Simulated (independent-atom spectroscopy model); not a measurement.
**X-ray reflectivity of TiO₂ / Al₂O₃ / SrTiO₃**

Calculated: specular X-ray reflectivity by Parratt recursion with Névot-Croce roughness and Henke factors; no beam divergence or background; θ is the grazing angle of incidence, not 2θ. Photon energy 10000 eV; layers from the top.

| layer | density (g/cm³) | thickness (nm) | roughness of its top (nm) |
| --- | --- | --- | --- |
| TiO₂ | 3.76 | 16.1 | 0.48 |
| Al₂O₃ | 3.4 | 4.66 | 0.51 |
| SrTiO₃ | 5.12 | substrate | 0.44 |

(θ (°), log₁₀ R): (0.090, -0.01), (0.130, -0.02), (0.170, -0.04), (0.210, -0.07), (0.250, -0.71), (0.290, -0.97), (0.330, -2.27), (0.370, -1.86), (0.410, -1.81), (0.450, -2.33), (0.490, -3.07), (0.530, -2.58), (0.570, -2.57), (0.610, -3.01), (0.650, -3.50), (0.690, -3.16), (0.730, -3.16), (0.770, -3.56), (0.810, -3.91), (0.850, -3.58), (0.890, -3.57), (0.930, -3.97), (0.970, -4.46), (1.010, -4.00), (1.050, -3.90), (1.090, -4.20), (1.130, -4.92), (1.170, -4.53), (1.210, -4.28), (1.250, -4.45), (1.290, -5.05), (1.330, -5.06), (1.370, -4.71), (1.410, -4.79), (1.450, -5.26), (1.490, -5.44), (1.530, -5.09), (1.570, -5.11), (1.610, -5.55), (1.650, -5.89), (1.690, -5.43), (1.730, -5.37), (1.770, -5.73), (1.810, -6.45), (1.850, -5.89), (1.890, -5.67), (1.930, -5.89), (1.970, -6.62), (2.010, -6.47), (2.050, -6.08), (2.090, -6.17), (2.130, -6.71), (2.170, -6.97), (2.210, -6.51), (2.250, -6.51), (2.290, -6.96), (2.330, -7.42), (2.370, -6.89), (2.410, -6.81), (2.450, -7.18)

The reflectivity stays below one half from 0.25° on. Away from its ends the grid shows 13 minima deeper than 0.02 in log₁₀ R, and log₁₀ R is -7.2 at 2.45°.
